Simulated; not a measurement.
# SrCa under strains and displacements

Level of theory: DFT PBE, scalar-relativistic, plane waves, PAW.

Settings: cutoff 420 eV, Γ-centred mesh 12×12×12 on the computed 2-atom cell, Gaussian smearing of 0.10 eV; no spin polarisation.

Reference cell:

```yaml
crystal:
  lattice:
    - [2.06737, 1.19360, 6.73499]
    - [-2.06737, 1.19360, 6.73499]
    - [0.00000, -2.38720, 6.73499]
  atoms:
    - { symbol: Sr, position: [0.50000, 0.50000, 0.50000] }
    - { symbol: Ca, position: [0.00000, 0.00000, 0.00000] }
```

Each variant moves atoms of this cell by the vectors given, if any (Å), and then applies a symmetric strain (tensor components, Cartesian axes). The reference cell isn't relaxed at this level. Energies are per atom at zero smearing, counted from the lowest variant. Pressure is positive in compression.

1. no strain; moves: Sr1 (0.000, 0.000, 0.375)
2. no strain; moves: Sr1 (0.375, 0.000, 0.000)
3. strain (xx yy zz yz xz xy, %) 0.78 0.78 6.78 0.00 0.00 0.00
4. strain (xx yy zz yz xz xy, %) -4.24 -4.24 -1.24 0.00 0.00 0.00

| variant | ΔE (meV/atom) | P (GPa) | largest force (eV/Å) | space group |
| --- | --- | --- | --- | --- |
| 1 | 40.9 | 0.01 | 0.55 | R3m |
| 2 | 4.1 | -0.38 | 0.14 | C2 |
| 3 | 21.5 | -1.28 | 0.00 | R-3m |
| 4 | 0.0 | 1.02 | 0.00 | R-3m |

Timing: 4 timed runs behind this (PBE single point; inputs of 2 atoms) took 13 to 64 s of wall time each, on one thread (processor not recorded). Launch command: `dft run input.yaml --threads 1 --pin off --max-ram 1331MiB --backend cpu --events-out ev --progress --plain --runs-dir out`. The program was a development build.
